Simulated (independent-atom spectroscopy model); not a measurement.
Simulated: angle-resolved photoelectron peak ratio of a uniform film on a substrate, with effective attenuation lengths from TPP-2M inelastic mean free paths (nominal band gaps) corrected for elastic scattering by the single-scattering albedo, Dirac-Hartree-Slater cross sections, magic-angle geometry in the dipole approximation. Angles are from the surface normal. Film B₄C (2.28 g/cm³) on MgO (3.58 g/cm³), photon energy 5414.7 eV, peaks B 1s (film) and Mg 1s (substrate).

Attenuation lengths: 9.62 nm for the film peak in the film, 7.83 nm for the substrate peak in the film and 7.19 nm in the substrate.

Q: The model is R = R∞·[1 − exp(−d/(L_f cos θ))]/exp(−d/(L_s cos θ)), with L_f and L_s the lengths of the film and substrate peaks in the film, and R∞ = 0.06485 the ratio of the two bulk signals. How thick is the film?

```csv
emission angle (°),film/substrate ratio
0,0.00221
10,0.00225
20,0.00236
30,0.00256
40,0.00291
45,0.00316
50,0.00349
55,0.00393
```

A: d = 0.32 nm. At normal emission 1 − exp(−d/L_f) = 0.0327 and exp(−d/L_s) = 0.960, which gives R ≈ 0.00221.
